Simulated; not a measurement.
Is this BaCa₃ structure stable?

It was reached by relaxing an invented guess, and it needn't be the stable form of this composition.

Theory: DFT PBE, scalar-relativistic, plane waves, PAW. Cutoff 420 eV, Γ-centred 8×8×8 mesh (4-atom cell), Gaussian smearing of 0.10 eV, no spin polarisation.

```
CELL_PARAMETERS angstrom
5.73756 0.00000 0.00000
0.00000 5.73756 0.00000
0.00000 0.00000 5.73756
ATOMIC_POSITIONS crystal
Ba 0.50000 0.50000 0.50000
Ca 0.50000 0.00000 0.00000
Ca 0.00000 0.50000 0.00000
Ca 0.00000 0.00000 0.50000
```

Formation energies are uncorrected and refer to the elements' standard structures at the same level.

Task: These tests were run: energy against the elements; random kick, then relaxation without symmetry; phonons at Γ; elastic tensor. What do they show?

Result:

| test | result |
| --- | --- |
| energy against the elements | +0.03 eV/atom |
| random kick, then relaxation without symmetry | returns |
| phonons at Γ | lowest optical mode 85 cm⁻¹ |
| elastic tensor | least eigenvalue 4 GPa |

It fails one test: energy against the elements. It may still be a metastable minimum. Undecided within the accuracy: elastic tensor.

For metals, differences of a few meV/atom aren't resolved. The cell is a metal run without spin; a magnetic state may lie lower. The kick test ran on a coarse mesh. The run for the phonons used an 8×8×8 k mesh and Fermi–Dirac smearing of 0.15 eV. The run for the elastic tensor used an 8×8×8 k mesh and Fermi–Dirac smearing of 0.15 eV.

Wall time of the runs, where recorded: PBE single point (4 atoms), 2.2 s; PBE cell relaxation (4 atoms), 20 s; PBE elastic-constant run (4 atoms), 78 s; PBE phonon run, 5.5 min. They ran on one thread of Intel Xeon Platinum 8488C (Sapphire Rapids). Launch command: `dft run input.yaml --threads 1 --pin off --max-ram 2048MiB --backend cpu --events-out ev --progress --plain --runs-dir out`. This isn't a like-for-like benchmark. The hosts were shared, and the program was a development build.
